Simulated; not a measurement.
An unnamed-code run. Input:

Unnamed-code input:
```yaml
crystal:
  lattice:
    - [3.6403818773, 0.0, 0.0]
    - [0.0, 3.6403818773, 0.0]
    - [0.0, 0.0, 8.06353909]
  atoms:
    - { symbol: Zr, position: [0.0, 0.5, 0.2747083425] }
    - { symbol: Zr, position: [0.5, 0.0, 0.7252916575] }
    - { symbol: S, position: [0.0, 0.5, 0.6216152022] }
    - { symbol: S, position: [0.5, 0.0, 0.3783847978] }
    - { symbol: Ge, position: [0.0, 0.0, 0.0] }
    - { symbol: Ge, position: [0.5, 0.5, 0.0] }
kpoints:
  mp_grid: { grid: [11, 11, 5] }
  band_path:
    path:
      - [[0.0, 0.0, 0.0], [0.0, 0.5, 0.0], [0.5, 0.5, 0.0], [0.0, 0.0, 0.0], [0.0, 0.0, 0.5], [0.0, 0.5, 0.5], [0.5, 0.5, 0.5], [0.0, 0.0, 0.5]]  # Γ-X-M-Γ-Z-R-A-Z
      - [[0.0, 0.5, 0.0], [0.0, 0.5, 0.5]]  # X-R
      - [[0.5, 0.5, 0.0], [0.5, 0.5, 0.5]]  # M-A
    npoints: 12
hamiltonian:
  xc: r2scan
  pseudopotentials: { kind: paw }
scf:
  n_extra_bands: 12
  convergence: { dr2_threshold: 0.0000000001 }
  occupations: { method: gaussian, width: 0.05 }
checkpoint: { write: metal.run }
output:
  forces: true
  stress: true
  eigenvalues: true
  cutoff_correction: 700 eV
  dos:
    e_range: [-15.0, 12.0]
    de: 0.05
    nscf_kmesh: { grid: [17, 17, 8] }
    projected: { site_lists: { cell: [Ge, S, Zr] } }
```

Output (shortened):

```
Pseudopotentials: kind: paw
Pseudopotential: Zr, paw, valence charge 12
Pseudopotential: S, paw, valence charge 6
Pseudopotential: Ge, paw, valence charge 14
Functional definition: r2SCAN
Crystal: 6 atoms, lattice volume = 106.861 Å³
Basis set: ecut = 500 eV, 2709 PW (Γ), exchange–correlation on 108×108×240 points (64 copies of the dense FFT grid, shifted against one another)
Bands: 44, of which v1, the nominal top of the filled ones, is band 32 counted from 1 (31 counted from 0)
Symmetry: 16 space group operations
Space group: P4/nmm (ITA 129), of the structure as read, at distance tolerance 4.7e-5 Å
k-points: 63 of 605
PAW frozen core: Zr, regenerated for the run's functional
PAW frozen core: S, regenerated for the run's functional
PAW frozen core: Ge, regenerated for the run's functional
Initial wavefunctions: pseudopotential atomic-orbital guess
Eigensolver: davidson
Functional: x = r2scan, c = r2scan; τ floored in thin density (d = 2e-4 eV/Å³)
SCF iter   1: F=—  HF=-18815.227784 eV  |F-HF|=—  |Δ(HF+E_count)|=         —  Δρ=8.80e-3  dr2=1.15e-1  dr2_τ=3.55e-2  ethr=1.77e-3  ⟨swp⟩=6.2  Hψ=12044  notcnv=0  defer=4
all-band conjugate gradients solve this SCF's bands
preconditioner: auto → Resta (q_TF=auto, 2.505 Å⁻¹)
SCF iter   2: F=—  HF=-18815.359314 eV  |F-HF|=—  |Δ(HF+E_count)|=   1.32e-1  Δρ=4.26e-3  dr2=1.27e-2  dr2_τ=1.95e-3  ethr=1.79e-4  ⟨swp⟩=2.1  Hψ=5441  notcnv=0  defer=257
SCF iter   3: F=—  HF=-18815.362050 eV  |F-HF|=—  |Δ(HF+E_count)|=   2.74e-3  Δρ=2.09e-3  dr2=2.20e-3  dr2_τ=1.85e-4  ethr=1.98e-5  ⟨swp⟩=2.2  Hψ=4514  notcnv=0  defer=257
SCF iter   4: F=—  HF=-18815.363294 eV  |F-HF|=—  |Δ(HF+E_count)|=   1.24e-3  Δρ=5.29e-4  dr2=1.74e-4  dr2_τ=1.71e-5  ethr=3.43e-6  ⟨swp⟩=3.0  Hψ=4556  notcnv=0  defer=257
SCF iter   5: F=—  HF=-18815.363417 eV  |F-HF|=—  |Δ(HF+E_count)|=   1.24e-4  Δρ=9.29e-5  dr2=8.66e-6  dr2_τ=4.89e-7  ethr=2.72e-7  ⟨swp⟩=2.0  Hψ=4014  notcnv=0  defer=257
SCF iter   6: F=—  HF=-18815.363424 eV  |F-HF|=—  |Δ(HF+E_count)|=   6.39e-6  Δρ=3.88e-5  dr2=1.10e-6  dr2_τ=8.24e-8  ethr=1.35e-8  ⟨swp⟩=2.0  Hψ=4029  notcnv=0  defer=257
SCF iter   7: F=—  HF=-18815.363424 eV  |F-HF|=—  |Δ(HF+E_count)|=   2.68e-7  Δρ=6.40e-6  dr2=3.94e-8  dr2_τ=2.58e-9  ethr=1.72e-9  ⟨swp⟩=3.0  Hψ=4548  notcnv=0  defer=257
SCF iter   8: F=—  HF=-18815.363424 eV  |F-HF|=—  |Δ(HF+E_count)|=   3.74e-8  Δρ=1.11e-6  dr2=1.75e-9  dr2_τ=1.00e-10  ethr=6.15e-11  ⟨swp⟩=2.0  Hψ=3399  notcnv=0  defer=257
SCF iter   9: F=-18815.363424 eV  HF=-18815.363424 eV  |F-HF|=1.46e-11  |Δ(HF+E_count)|=  8.00e-10  Δρ=2.47e-7  dr2=8.91e-11  dr2_τ=4.38e-12  ethr=1.00e-12  ⟨swp⟩=8.0  Hψ=13936  notcnv=0
SCF 1 converged in 9 iterations: F = -18815.363424 eV  dr2 = 8.91e-11
NSCF: frozen V_eff on 111 k-points
NSCF: frozen V_eff on 225 k-points
SCF converged after 9 iterations
Free energy (F): -18815.363424 eV
Harris-Foulkes:  -18815.363424 eV  (|F-HF|=1.46e-11)
Internal energy: -18815.362160 eV  (E = F + TS)
E sigma→0 (E₀):  -18815.362792 eV
Entropy (-TS):   -0.001263 eV (-0.211 meV/atom)
Estimated correction to a cutoff of 700 eV: -0.010639 eV
Fermi energy:    13.490227 eV
--- Per-component energies (eV) ---
  E_band       = -371.779702
  E_kinetic    = 1106.105910
  E_local      = -6790.973705  (includes V_loc(G=0)·N_el)
  E_nonlocal   = 1053.322839
  E_hartree    = 2897.192037
  E_xc         = -638.529974
  E_vxc        = -753.440192  (∫ρ·V_xc dr)
  E_paw        = -11228.269057  (= ΣΔE_a)
  E_vpaw       = -822.004530  (= ΣTr[D̂ρ^β])
  E_aug_tail   = 0.000053  (compensation charges beyond the density's cutoff)
  E_vtau       = 40.825857  (kinetic-family band-sum trace: ∫τ·v_τ [+ j·A + Jᵃ·Aᵃ] dr)
  E_ewald      = -5211.489715
  E_core_change = -2.720548  (= ΣΔE_core)
  E_smearing   = -0.001263  (= −TS)
  E_closure    =  0.000000  (closes the sum)
  Σ components = -18815.363424   (vs F -18815.363424, Δ=0.00e0)
  [band-id]    e_kinetic+e_local+e_nonlocal+2·e_hartree+e_vxc+e_vpaw+e_augmentation_tail+e_vtau = -371.779694   (vs E_band -371.779702, Δ=7.87e-6)
--- Forces (eV/Å), atoms counted from 1 ---
  atom   1  Zr     0.00000000     0.00000000    -0.00018000
  atom   2  Zr     0.00000000     0.00000000     0.00018000
  atom   3  S      0.00000000     0.00000000     0.00021487
  atom   4  S      0.00000000     0.00000000    -0.00021487
  atom   5  Ge     0.00000000     0.00000000     0.00000000
  atom   6  Ge     0.00000000     0.00000000     0.00000000
  max |Σ_I F_I| component: 0.0 eV/Å
--- Stress (GPa, compression-positive) ---
       -0.003442       0.000000       0.000000
        0.000000      -0.003442       0.000000
        0.000000       0.000000       0.008130
  P = ⅓ Tr σ = 0.0004 GPa (0.004 kbar)
  The stress holds the Pulay correction. Without it, at fixed plane waves, as pw.x and ABINIT print it: P = -0.0634 GPa
  The stress includes an estimate of the error left by incomplete SCF convergence (largest component 0.0000 GPa).
--- Band table (eV; the first three rows and the last of 63) ---
  k-point 0: bands = ["-38.1831", "-38.1813", "-15.5635", "-15.5101", "-15.4607", "-15.4607", "-15.4574", "-15.4574", "-12.0953", "-11.9606", "-11.8351", "-11.7990", "-11.7990", "-11.6980", "-11.6819", "-11.6819", "-11.6369", "-11.5815", "-2.1546", "-0.7338", "0.4871", "7.4901", "7.9015", "9.1191", "9.1191", "9.5043", "10.5315", "10.5315", "10.9267", "10.9267", "11.1538", "12.1114", "13.2689", "14.1839", "14.5224", "14.6908", "14.6908", "14.7435", "16.5216", "17.1521", "17.1521", "18.2488", "18.6931", "18.7932"]
  k-point 1: bands = ["-38.1830", "-38.1814", "-15.5601", "-15.5136", "-15.4616", "-15.4616", "-15.4565", "-15.4565", "-12.0953", "-11.9606", "-11.8351", "-11.7990", "-11.7990", "-11.6980", "-11.6820", "-11.6820", "-11.6369", "-11.5815", "-2.1215", "-0.8053", "0.5204", "7.1550", "8.4873", "9.1262", "9.1262", "9.5291", "10.5088", "10.5088", "10.9327", "10.9327", "11.0536", "11.6410", "13.4311", "14.3491", "14.5303", "14.7345", "14.7653", "14.7653", "16.4071", "17.0282", "17.0282", "18.1990", "18.3760", "18.8619"]
  k-point 2: bands = ["-38.1828", "-38.1816", "-15.5530", "-15.5208", "-15.4627", "-15.4627", "-15.4555", "-15.4555", "-12.0953", "-11.9607", "-11.8351", "-11.7990", "-11.7990", "-11.6980", "-11.6819", "-11.6819", "-11.6369", "-11.5815", "-2.0614", "-0.9217", "0.5689", "6.9152", "9.1381", "9.1381", "9.4467", "9.5736", "10.4731", "10.4731", "10.6151", "10.9036", "10.9414", "10.9414", "13.6943", "14.5449", "14.7168", "14.7183", "14.8999", "14.8999", "16.0834", "16.8203", "16.8203", "17.8481", "18.0939", "18.5897"]
  k-point 62: bands = ["-38.1614", "-38.1614", "-15.6126", "-15.6116", "-15.6072", "-15.6061", "-15.4946", "-15.4940", "-11.9504", "-11.9417", "-11.8120", "-11.8098", "-11.8074", "-11.8021", "-11.6738", "-11.6714", "-11.6374", "-11.6318", "-0.7889", "-0.7571", "4.5378", "4.9464", "6.7362", "7.0081", "7.2328", "7.3474", "9.3009", "9.4109", "9.5045", "9.5460", "10.8339", "10.9150", "15.2175", "15.2491", "16.0519", "16.0545", "16.3391", "16.4585", "17.0335", "17.3537", "18.1166", "18.2242", "19.6232", "19.8667"]
  band table: 44 of 44 bands, residual norms ≤ 1.0e-3 eV
```

Cost: very roughly 3 core-minutes on shared cores.

The workflow started from an entry of the Crystallography Open Database (COD). Whether it is the stable phase at ambient conditions was not checked. Symmetry was held in the r²SCAN relaxation; whether a distortion lowers the energy is not shown. No spin polarisation was allowed. Spin–orbit coupling is left out wherever it is not named.

Potentials: the later of the program's two PAW sets.

The unnamed code is a plane-wave DFT program.
